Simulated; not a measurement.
SiW (CsCl type, Pm-3m) at seven volumes, DFT-PBEsol with PAW potentials, scaled uniformly. One row is withheld.

```
V (Å³/atom)  P (GPa)
-----------  -------
12.668         28.86
13.086             ?
13.503          8.11
13.921         -0.01
14.338         -6.95
14.756        -12.86
15.174        -17.87
```

Problem. Fit the shown pressures and predict the withheld one.

Solution. P = (3/2)B₀(x^(7/2) − x^(5/2))[1 + (3/4)(B′ − 4)(x − 1)] with x = (V₀/V)^(2/3). Least squares on the six rows gives V₀ = 13.920 Å³/atom, B₀ = 250 GPa, B′ = 4.33. At V = 13.086, x = 1.0420 and P = 17.66 GPa. The run itself gave 17.65 GPa.

A made-up cell: these elements were put on the sites of a structure type; neither database checked (COD, Materials Project) lists it. Its standing as an ambient phase is unchecked. Symmetry was held in the PBEsol relaxation; of distortions, only those at the zone centre were tested. No spin polarisation was allowed. Spin–orbit coupling is left out wherever it is not named.

Potentials: the earlier of the program's two PAW sets. The files were generated under PBE; for other functionals the program regenerates the frozen cores, and for LDA and PBEsol the local potential too.
